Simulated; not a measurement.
A starting guess for PbSe:

```xyz
2
Lattice="3.6390 0.0000 0.0000 0.0000 3.6390 0.0000 0.0000 0.0000 3.6390" Properties=species:S:1:pos:R:3 pbc="T T T"
Pb     0.0000     0.0000     0.0000
Se     1.8195     1.8195     1.8195
```

Problem. What pressure does r²SCAN (plane waves, PAW) find here?

Solution. 6.5 GPa.

Problem. Cell and atoms are relaxed under the start's symmetry. What changes?

Solution. The volume grows by 11.1 % and the energy changes by -47 meV/atom; space group Pm-3m. Structure at the end of this first relaxation, on a coarse k-mesh:
```xyz
2
Lattice="3.7691 0.0000 0.0000 0.0000 3.7691 0.0000 0.0000 0.0000 3.7691" Properties=species:S:1:pos:R:3 pbc="T T T"
Pb     0.0000     0.0000     0.0000
Se     1.8846     1.8846     1.8846
```

The cell is a constructed one: a structure type filled with these elements; the Crystallography Open Database copy checked does not list it. It is not the phase usual at ambient conditions (space group No. 225). The cell was relaxed with r²SCAN under the symmetry of its start; its stability against distortions is not shown here. Spin–orbit coupling is left out wherever it is not named.

Potentials: the later of the program's two PAW sets.
